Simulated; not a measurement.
# YB$_{2}$: electron density at the nuclei under pressure

```
Y B
1.0
     3.30420    0.00000    0.00000
    -1.65210    2.86152    0.00000
     0.00000    0.00000    3.84650
Y B
1 2
Direct
  0.00000 0.00000 0.00000
  0.33333 0.66667 0.50000
  0.66667 0.33333 0.50000
```

Atoms are numbered in the order listed.

The geometry is COD entry 1510853, unchecked; take it as a test cell.

Spin polarisation is left out, and whether a magnetic state lies lower isn't shown here.

Computed with an electronic-structure code, DFT, PBEsol, all-electron PAW with datasets made for the crystal, scalar-relativistic.

Numerical set-up: a Γ-centred 11×11×9 k mesh, Fermi–Dirac smearing of 0.03 eV, cutoff 280 eV (chosen by the program for this cell), no spin polarisation.

The contact density is the mean electron density over the nuclear volume; its changes follow the s electrons' response to bonding and compression. Changes below are taken from the unscaled cell, where it is 443213 e/Å³ at Y1, 481.634 e/Å³ at B2.


```tsv
V/V(cell)	P (GPa)	Δρ(0) Y1 (e/Å³)	Δρ(0) B2 (e/Å³)
0.9400	7.0	?	0.06
0.9600	2.9	0.64	0.04
0.9800	-0.7	0.31	0.02
0.9900	-2.4	?	0.01
1.0000	-4.0	0.00	0.00
1.0100	-5.6	?	-0.01
1.0200	-7.0	-0.30	-0.01
1.0400	-9.8	-0.58	-0.02
```

Q: What belongs in the row "0.9900", column "Δρ(0) Y1 (e/Å³)"?

A: 0.15.

Q: Fill in "Δρ(0) Y1 (e/Å³)" for the row "0.9400".

A: 1.00.

Q: Fill in "Δρ(0) Y1 (e/Å³)" for the row "1.0100".

A: -0.15.

The datasets are made afresh for each cell, so very small changes are uncertain.

Timing: 8 timed runs behind this (inputs of 3 atoms) took 6.4 to 12 s of wall time each (median 8.1 s), on one thread of Arm Neoverse V1 or Arm Neoverse V2. Launch command: `dft run input.yaml --threads 1 --pin off --max-ram 4096MiB --backend cpu --events-out ev --progress --plain --runs-dir out`. The hosts were shared, so the times are rough. The program was a development build.
